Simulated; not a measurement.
Consider the following.

Starting cell, TiCdO₃ (space group R-3):

```xyz
10
Lattice="2.5907 1.4957 4.8699 -2.5907 1.4957 4.8699 0.0000 -2.9915 4.8699" Properties=species:S:1:pos:R:3 pbc="T T T"
Ti     0.0000     0.0000    12.4246
Ti     0.0000     0.0000     2.1851
Cd     0.0000     0.0000     9.3025
Cd     0.0000     0.0000     5.3073
O      0.9423     1.7457     6.2171
O     -0.9423    -1.7457     8.3926
O     -1.9830    -0.0568     6.2171
O      1.9830     0.0568     8.3926
O      1.0407    -1.6889     6.2171
O     -1.0407     1.6889     8.3926
```

A phonon eigenvector at Γ is frozen into this cell: atom i moves by Q times the vector below, so Q is the largest atomic displacement, in Å. The cell is held. It is one choice among 2 degenerate patterns.

```json
[
 {"atom": "Ti1", "x": "-0.119", "y": "0.090", "z": "0.000"},
 {"atom": "Ti2", "x": "0.119", "y": "-0.090", "z": "0.000"},
 {"atom": "Cd3", "x": "-0.026", "y": "-0.078", "z": "0.000"},
 {"atom": "Cd4", "x": "0.026", "y": "0.078", "z": "0.000"},
 {"atom": "O5", "x": "-0.228", "y": "-0.686", "z": "0.692"},
 {"atom": "O6", "x": "0.228", "y": "0.686", "z": "-0.692"},
 {"atom": "O7", "x": "-0.069", "y": "-0.212", "z": "-0.159"},
 {"atom": "O8", "x": "0.069", "y": "0.212", "z": "0.159"},
 {"atom": "O9", "x": "0.261", "y": "-0.586", "z": "-0.533"},
 {"atom": "O10", "x": "-0.261", "y": "0.586", "z": "0.533"}
]
```

These are LDA (plane waves to 420 eV, PAW, scalar-relativistic) values and carry that method's errors. k mesh 8×8×8 (Γ-centred), Fermi-Dirac smearing 0.05 eV. E stands for the smeared free energy. TiCdO3 is run without spin polarisation. TiCdO3 was relaxed with its symmetry unable to fall. ΔE is measured from the undisplaced structure.

The scan covers Q from -0.280 to 0.280 Å in 13 points.

Is this a single well or a double well?

A single well with its minimum at or next to zero displacement.

Which space group does the distorted structure have?

P-1 (No. 2), lowered from R-3.

Is the energy the same for displacements of ±0.280 Å, and if not, which side lies higher?

Not even: the negative side lies higher at ±0.280 Å.

What is the energy change at Q = 0.280 Å?

473 meV/cell.

What harmonic wavenumber does the curvature at Q = 0 give?

241 cm⁻¹.

(A displaced cell: forces are minus the slopes of the energy, force constants its curvatures, and phonons follow from these.)
